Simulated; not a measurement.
B$_{2}$O$_{3}$:
```
CELL_PARAMETERS angstrom
      4.34438     0.00000     0.00000
     -2.17219     3.76234     0.00000
      0.00000     0.00000     8.39031
ATOMIC_POSITIONS crystal
  B  0.77021 0.60263 0.77530
  B  0.39737 0.16758 0.10863
  B  0.83242 0.22979 0.44197
  B  0.60263 0.77021 0.22470
  B  0.16758 0.39737 0.89137
  B  0.22979 0.83242 0.55803
  O  0.14388 0.54589 0.46196
  O  0.45411 0.59799 0.79530
  O  0.40201 0.85612 0.12863
  O  0.54589 0.14388 0.53804
  O  0.59799 0.45411 0.20470
  O  0.85612 0.40201 0.87137
  O  0.00000 0.84023 0.66667
  O  0.15977 0.15977 0.00000
  O  0.84023 0.00000 0.33333
```

This is the r²SCAN-relaxed structure.

**Question.** All from DFT-r²SCAN with PAW potentials, unless another level is named. Estimate the formation energy from the elements (no fitted shifts).

**Answer.** -2.52 eV/atom.

**Question.** Next, the band gap?

**Answer.** 7.35 eV (indirect).

**Question.** Give the hole effective mass.

**Answer.** 2.1, 3.4, 29 mₑ (principal values).

**Question.** Predict the conduction-band minimum.

**Answer.** at A.

Space group P3_121. The workflow started from a Materials Project entry (that database holds measured and hypothetical structures alike); the Crystallography Open Database files this formula in space group No. 152, but the cells were not matched. Its standing as an ambient phase is unchecked. The cell was relaxed with r²SCAN under the symmetry of its start; whether a distortion lowers the energy is not shown. The references are the lowest solids computed at this level, not always the standard phases (solids in place of the gases).

Potentials: the later of the program's two PAW sets.
